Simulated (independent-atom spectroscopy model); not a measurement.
**Rb₂NaGdCl₆: electron backscattering and penetration**

Material: Rb₂NaGdCl₆, density 2.931 g/cm³ (from a DFT-relaxed cell). Monte Carlo simulation with 6000 electron tracks, free-atom Dirac elastic cross sections and the Joy-Luo stopping power; no straggling, secondaries or channelling.

Beam tilt 30° from the normal.

```
beam (keV)  backscatter coefficient  mean exit energy / beam energy  depth holding 99 % of tracks (nm)  median deposition depth (nm)  radius holding 90 % of exits (nm)
        10                     0.35                            0.72                                980                           300                                570
        15                     0.36                            0.72                               1900                           580                               1100
        20                     0.36                            0.72                               3100                           920                               1800
```

Run: 1.4 s of CPU time on 1 thread of Intel(R) Xeon(R) Processor @ 2.60GHz (shared host), peak memory 0.87 GiB.
